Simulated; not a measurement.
## YbCuSi single point

input.yaml

```yaml
crystal:
  lattice:
    - [2.053627, 3.548387, 0.028065]
    - [-2.061831, 3.553124, 0.017068]
    - [0.019037, 0.045112, 7.197367]
  atoms:
    - { symbol: Yb, position: [0.05737, 0.876772, 0.022183] }
    - { symbol: Yb, position: [0.026334, 0.022065, 0.512117] }
    - { symbol: Cu, position: [0.325266, 0.348963, 0.254068] }
    - { symbol: Cu, position: [0.678536, 0.633206, 0.765122] }
    - { symbol: Si, position: [0.365705, 0.350478, 0.757046] }
    - { symbol: Si, position: [0.642797, 0.66763, 0.250997] }
kpoints:
  mp_grid: { grid: [5, 5, 3], shift: [0.0, 0.0, 0.5] }
magnetization:
  spin_polarized: true
scf:
  occupations: { method: fermi_dirac }
  lower_state_search: "off"
  max_iter: 200
hamiltonian:
  pseudopotentials: { kind: paw }
  xc: pbe
basis:
  ecutwfc: 420
  fft_grid_basis: typed
output:
  forces: true
  stress: true
  eigenvalues: true
  bader: true
  populations: true
  elf: true
  write_potential: true
  volumetric_format: npy
  dos:
    e_range: [-12, 8]
    de: 0.05
    projected: { site_lists: { Cu: [Cu], Si: [Si], Yb: [Yb] } }
checkpoint:
  read: saved_state
```

The run starts from an earlier solution of this cell. The state carries no moments; the state need not be the lowest.

Excerpt of what it printed:

```
Yb: projections on atomic orbitals take those of the free atom [Kr 4d10] 4f14 5s2 5p6 5d0 6s2, of charge +0.00 (hamiltonian.pseudopotentials.projection_atoms); the dataset's partial waves leave at most 1.5e-4 of an orbital's norm unspanned inside its sphere
Pseudopotentials: kind: paw
Pseudopotential: Yb, paw, valence charge 24, recommended cutoff 420 eV (normal), Yb.paw
Pseudopotential: Cu, paw, valence charge 19, recommended cutoff 420 eV (normal), Cu.paw
Pseudopotential: Si, paw, valence charge 4, recommended cutoff 420 eV (normal), Si.paw
Functional definition: PBE
  exchange = pbe_x(kappa = kappa, mu = beta*pi^2/3)
  correlation = pbe_c(beta = beta)
Crystal: 6 atoms, lattice volume = 105.170 Å³
Basis set: ecut = 420 eV, 2027 PW (Γ), exchange–correlation on 60×60×100 points (8 copies of the dense FFT grid, shifted against one another)
Bands: 57, of which v1, the nominal top of the filled ones, is band 47 counted from 1 (46 counted from 0)
Symmetry: 1 space group operations
Space group: P1 (ITA 1), of the structure as read, at distance tolerance 4.7e-5 Å
k-points: 38 of 75 (time reversal used)
Initial density: read from a saved state, or passed on in memory by an earlier SCF of this step, an earlier step, the calling program or the single point that the run made first
Functional: x = pbe(κ = 0.804, μ = 0.2195), c = pbe(β = 0.0667)
SCF iter   1: F=—  Δρ=3.14e-3  dr2=4.05e-2  dr2_m=0.00e0  M=0.000 μB ∫|m|=0.000 μB
SCF iter   2: F=—  Δρ=2.16e-2  dr2=2.33e0  dr2_m=0.00e0  M=0.000 μB ∫|m|=0.000 μB  recentre
SCF iter   3: F=—  Δρ=1.83e-3  dr2=9.53e-3  dr2_m=0.00e0  M=0.000 μB ∫|m|=0.000 μB
SCF iter   4: F=—  Δρ=1.45e-3  dr2=4.84e-3  dr2_m=0.00e0  M=0.000 μB ∫|m|=0.000 μB
SCF iter   5: F=—  Δρ=1.06e-3  dr2=8.30e-4  dr2_m=0.00e0  M=0.000 μB ∫|m|=0.000 μB
SCF iter   6: F=—  Δρ=8.21e-4  dr2=7.13e-4  dr2_m=0.00e0  M=0.000 μB ∫|m|=0.000 μB
SCF iter   7: F=—  Δρ=3.13e-4  dr2=2.19e-4  dr2_m=0.00e0  M=0.000 μB ∫|m|=0.000 μB
SCF iter   8: F=—  Δρ=8.07e-4  dr2=3.33e-3  dr2_m=0.00e0  M=0.000 μB ∫|m|=0.000 μB  recentre
SCF iter   9: F=—  Δρ=2.93e-4  dr2=4.58e-4  dr2_m=0.00e0  M=0.000 μB ∫|m|=0.000 μB
SCF iter  10: F=—  Δρ=7.12e-5  dr2=3.60e-5  dr2_m=0.00e0  M=0.000 μB ∫|m|=0.000 μB
SCF iter  11: F=—  Δρ=9.99e-5  dr2=5.86e-5  dr2_m=0.00e0  M=0.000 μB ∫|m|=0.000 μB
SCF iter  12: F=—  Δρ=7.48e-5  dr2=2.48e-5  dr2_m=0.00e0  M=0.000 μB ∫|m|=0.000 μB
SCF iter  13: F=—  Δρ=2.71e-5  dr2=2.69e-6  dr2_m=0.00e0  M=0.000 μB ∫|m|=0.000 μB
SCF iter  14: F=—  Δρ=1.49e-5  dr2=1.20e-6  dr2_m=0.00e0  M=0.000 μB ∫|m|=0.000 μB
SCF iter  15: F=—  Δρ=7.38e-6  dr2=2.90e-7  dr2_m=0.00e0  M=0.000 μB ∫|m|=0.000 μB
SCF iter  16: F=-42113.8480 eV  Δρ=2.72e-6  dr2=3.34e-8  dr2_m=0.00e0  M=0.000 μB ∫|m|=0.000 μB
Magnetization: 0.0000 μB (47.0000 up, 47.0000 down)
Absolute magnetization: 0.0000 μB (∫|ρ↑−ρ↓|)
Spin contamination: 0.0000 ħ² per cell (⟨S²⟩ above its minimum at these occupations)
Per-site moments (μB) at R_I (Å): [(0.0, 1.0366), (0.0, 1.1738), (0.0, 0.9318), (0.0, 0.8733), (0.0, 0.8733), (0.0, 0.9318)]
Free energy (F): -42113.8480 eV
Harris-Foulkes:  -42113.8480 eV  (|F-HF|=4.20e-8)
Internal energy: -42113.5660 eV  (E = F + TS)
E sigma→0 (E₀):  -42113.7070 eV
Entropy (-TS):   -0.2819 eV (-46.992 meV/atom)
Fermi energy:    13.6696 eV
--- Per-component energies (eV) ---
  E_band       = -642.8137
  E_kinetic    = 1414.7932
  E_local      = -21739.5024  (includes V_loc(G=0)·N_el)
  E_nonlocal   = 1888.4769
  E_hartree    = 9586.8231
  E_xc         = -629.1362
  E_vxc        = -748.5912  (∫ρ·V_xc dr)
  E_paw        = -19032.7732  (= ΣΔE_a)
  E_vpaw       = -631.6266  (= ΣTr[D̂ρ^β])
  E_aug_tail   = 0.0006  (compensation charges beyond the density's cutoff)
  E_ewald      = -13602.2480
  E_smearing   = -0.2819  (= −TS)
--- Forces (eV/Å), atoms counted from 1 ---
  atom   1  Yb    -2.7328     1.2563    -1.1527
  atom   2  Yb     0.0328    -0.6329    -0.0561
  atom   3  Cu     1.0188    -1.1546     0.8602
  atom   4  Cu    -0.0408     2.3434     0.1280
  atom   5  Si     0.8667    -2.7844    -0.4326
  atom   6  Si     0.8554     0.9721     0.6531
--- Stress (GPa, compression-positive) ---
        5.5500       0.9315      -0.0293
        0.9315      12.1583      -0.8632
       -0.0293      -0.8632      10.7351
  P = ⅓ Tr σ = 9.4811 GPa (94.811 kbar)
--- Löwdin populations: 6 sites ---
  site symbol       q [e]    m [muB]
     0     Yb     24.3834     0.0000
     1     Yb     24.2459     0.0000
     2     Cu     18.2403     0.0000
     3     Cu     18.2490     0.0000
     4     Si      4.2992     0.0000
     5     Si      4.2739     0.0000
  spilling = 0.0033 (of n_electrons = 94.0000)
--- Bader charges: 6 sites ---
  site symbol  charge [e]  shift [e]    m [muB]
     0     Yb      1.2955     0.0002     0.0000
     1     Yb      1.3660     0.0000     0.0000
     2     Cu     -0.5687     0.0064     0.0000
     3     Cu     -0.6618     0.0012     0.0000
     4     Si     -0.6557     0.0013     0.0000
     5     Si     -0.7753     0.0061     0.0000
```

Origin: a strained cell with displaced atoms, so it need not be a known compound. Caveats: the input typed no starting moments; the k mesh is coarse if the cell is a metal; atoms or cell far from equilibrium; f levels without a U or exact exchange are poorly placed.

Cost: the run behind this (6 atoms in its input) needed 2.2 min on one thread (processor not recorded). The program was a development build.
